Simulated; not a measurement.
ScF₃ (ReO3 type, Pm-3m) at seven volumes, the unnamed program at the LDA level (PAW), scaled uniformly. One row is withheld.

```csv
V (Å³/atom),P (GPa)
14.264,12.34
14.734,7.54
15.204,?
15.674,-0.01
16.144,-2.96
16.615,-5.47
17.085,-7.60
```

Task: Fit the shown pressures and predict the withheld one.

Result: Third-order Birch–Murnaghan: P = (3/2)B₀(x^(7/2) − x^(5/2))[1 + (3/4)(B′ − 4)(x − 1)] with x = (V₀/V)^(2/3). Least squares on the six rows gives V₀ = 15.673 Å³/atom, B₀ = 106.5 GPa, B′ = 4.40. At V = 15.204, x = 1.0205 and P = 3.46 GPa. The run itself gave 3.46 GPa.

The workflow started from a Materials Project entry (that database holds measured and hypothetical structures alike); the Crystallography Open Database files this formula in space group No. 221, but the cells were not matched. Whether it is the stable phase at ambient conditions was not checked. The cell was relaxed with LDA under the symmetry of its start; phonons show weakly imaginary modes. No spin polarisation was allowed.

Potentials: the earlier of the program's two PAW sets. The files were generated under PBE; for other functionals the program regenerates the frozen cores, and for LDA and PBEsol the local potential too.
